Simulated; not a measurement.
The relaxed structure here is a generated cell of GaSb: the first start was made by placing the elements on the sites of a structure type, and the end was not matched to a known phase here, so it may be hypothetical. Known forms of GaSb include space group No. 216.

One stationary structure of GaSb. Space group Fd-3m (No. 227), AFLOW prototype AB_cF16_227_a_b (B32, as in NaTl). Calculation: PBE (plane waves to 420 eV, PAW, scalar-relativistic).

```cif
data_Ga2Sb2
_chemical_formula_sum 'Sb2 Ga2'
_space_group_name_H-M_alt 'P 1'
_space_group_IT_number 1
_cell_length_a 5.16865
_cell_length_b 5.16865
_cell_length_c 5.16865
_cell_angle_alpha 60.000
_cell_angle_beta 60.000
_cell_angle_gamma 60.000
loop_
_space_group_symop_operation_xyz
  'x, y, z'
loop_
_atom_site_label
_atom_site_type_symbol
_atom_site_fract_x
_atom_site_fract_y
_atom_site_fract_z
_atom_site_occupancy
Sb1 Sb 0.75000 0.75000 0.75000 1
Sb2 Sb 0.50000 0.50000 0.50000 1
Ga1 Ga 0.00000 0.00000 0.00000 1
Ga2 Ga 0.25000 0.25000 0.25000 1
```

```json
{
  "volume_per_atom": "24.41 Å³",
  "band_gap": "no gap (metallic)",
  "Density of states at the Fermi level": "about 0.60 states/eV/atom (0.05 eV Fermi–Dirac broadening, 11×11×11 k-mesh)",
  "shortest_distances": "Ga–Sb 3.17 Å; Sb–Sb 3.17 Å; Ga–Ga 3.17 Å",
  "k-mesh": "11×11×11"
}
```

Band energies at high-symmetry points (eV from the Fermi level; labels of this space group; no spin-orbit coupling), from −5 eV up to 3.7 eV:

```json
[
 {"point": "Γ", "energies": "-4.94 -2.33 -2.33 -2.33 -1.71 -1.66 -1.66 -1.66 0.36 0.36 0.36"},
 {"point": "X", "energies": "-4.78 -4.78 1.62 1.62 2.13 2.13 2.69 2.69"},
 {"point": "U", "energies": "-4.44 -2.31 -0.40 -0.26 1.12 1.58 2.75 3.56"},
 {"point": "K", "energies": "-4.44 -2.31 -0.40 -0.26 1.12 1.58 2.75 3.56"},
 {"point": "L", "energies": "-3.91 -3.27 -3.27 -1.74 -1.74 0.36 1.15 2.92 2.92"},
 {"point": "W", "energies": "-2.15 -2.15 -1.84 -1.84 2.63 2.63 3.01 3.01"}
]
```

No spin polarisation in the result.

The run could not lose the symmetry of its start: the end is stationary, and may be a saddle point rather than a minimum.

All atoms sit on sites fixed by symmetry, so only the cell could relax.
